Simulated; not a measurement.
According to DFT-PBE with PAW potentials, K2Se in the anti-fluorite structure (Fm-3m) relaxes to a = 7.746 Å. K has 4 nearest neighbours from 3.35 Å (tetrahedral); Se has 8 nearest neighbours from 3.35 Å (cubic). Against the elements it lies at -1.11 eV/atom, with no fitted shifts.

The Kohn–Sham gap is 2.09 eV (indirect). The valence maximum lies at X and the conduction minimum at Γ.

The first step of the workflow began from a Materials Project structure, measured or hypothetical; the Crystallography Open Database files this formula in space group No. 225, but the cells were not matched. Whether it is the stable phase at ambient conditions was not checked. Symmetry was held in the PBE relaxation; whether a distortion lowers the energy is not shown. The references are the lowest solids computed at this level, not always the standard phases. Spin–orbit coupling is left out wherever it is not named.

Potentials: the later of the program's two PAW sets.
